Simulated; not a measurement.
## Is this LuSe₂ stable against decomposition?

Level of theory: DFT PBE, scalar-relativistic, plane waves, PAW. Settings: cutoff 420 eV, Γ-centred meshes spaced at most about 0.3 Å⁻¹, and about 0.25 Å⁻¹ or finer for metals (2π included), Gaussian smearing. No spin polarisation.

Formation energies are uncorrected and refer to the elements' standard structures at the same level.

Temperature and zero-point effects are left out. No dispersion correction is applied, so the spacing and binding between layers, chains or molecules are poorly described (LuSe2 R-3m). In LuSe2 R-3m an odd number of electrons in the primitive cell allows no gap without spin; a larger cell or a magnetic state could open one. The reference form of Se is held partly by dispersion forces, which this level lacks.

The competitors are the elements and 2 reference phases of this chemical system (from databases or known types: Lu2Se3, LuSe), relaxed at the same level; other known phases may be missing.

The candidate was reached from: NbS2 type (R-3m).

```cif
data_structure
_symmetry_space_group_name_H-M 'R-3m:H'
_symmetry_Int_Tables_number 166
_cell_length_a 4.0800
_cell_length_b 4.0800
_cell_length_c 17.8542
_cell_angle_alpha 90.000
_cell_angle_beta 90.000
_cell_angle_gamma 120.000
_cell_volume 257.39
loop_
_atom_site_label
_atom_site_type_symbol
_atom_site_symmetry_multiplicity
_atom_site_Wyckoff_symbol
_atom_site_fract_x
_atom_site_fract_y
_atom_site_fract_z
_atom_site_occupancy
Lu1 Lu 3 a 0.00000 0.00000 0.00000 1
Se1 Se 6 c 0.00000 0.00000 0.24980 1
```

The lowest competing mixture at this composition:

```
 phase    space group             source  share of atoms  ΔE_f (eV/atom)
    Se              -            element          0.1667           0.000
Lu2Se3  Fddd (No. 70)  Materials Project          0.8333          -1.810
```

Question: What are the hull's energy here, the candidate's formation energy and its margin?

Answer: The hull lies at -1.508 eV/atom, the weighted sum of the last column. The candidate has -1.234 eV/atom, which is 0.27 eV/atom above it. The candidate matches no cell in the subsets of the Crystallography Open Database and the Materials Project at hand. A phase this far over the hull is unlikely to be made. It has the cadmium chloride type.
